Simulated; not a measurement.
An input:

Input:
```yaml
crystal:
  lattice:
    - [3.304247506, 0.0, 0.0]
    - [0.0, 5.9559370762, 0.0]
    - [0.0, 0.0, 34.0]
  periodic: [true, true, false]
  atoms:
    - { symbol: W, position: [0.75, 0.1896221885, 0.502327707] }
    - { symbol: W, position: [0.25, 0.8103778115, 0.497672293] }
    - { symbol: Se, position: [0.25, 0.0853175453, 0.5555817974] }
    - { symbol: Se, position: [0.75, 0.5766200776, 0.5412405916] }
    - { symbol: Se, position: [0.75, 0.9146824547, 0.4444182026] }
    - { symbol: Se, position: [0.25, 0.4233799224, 0.4587594084] }
kpoints:
  mp_grid: { grid: [18, 10, 1] }
basis: { xc_grid: 2 }
hamiltonian:
  xc: pbe
  pseudopotentials: { kind: paw }
scf:
  occupations: { method: gaussian, width: 0.05 }
relax:
  f_tol: 0.002
  max_steps: 80
  cell: { stress_2d_tol: 0.01 }
output:
  eigenvalues: true
```

Task: How many symmetry operations and irreducible k-points will the run report?

Result: 4 operations, 60 of 180 k-points.

Task: With a cutoff of 420 eV, how many plane waves at Γ?

Result: 13121.

It took roughly 12 core-minutes on shared server cores.

Space group P2_1/m (1T′-type). The layer was typed in or built on a layer type; whether it exists free-standing was not checked. Symmetry was held in the PBE relaxation; whether a distortion lowers the energy is not shown. No spin polarisation was allowed. Scalar-relativistic: spin–orbit coupling is off unless named, which matters more the heavier the elements.

Potentials: the later of the program's two PAW sets.

The program is a plane-wave DFT code.
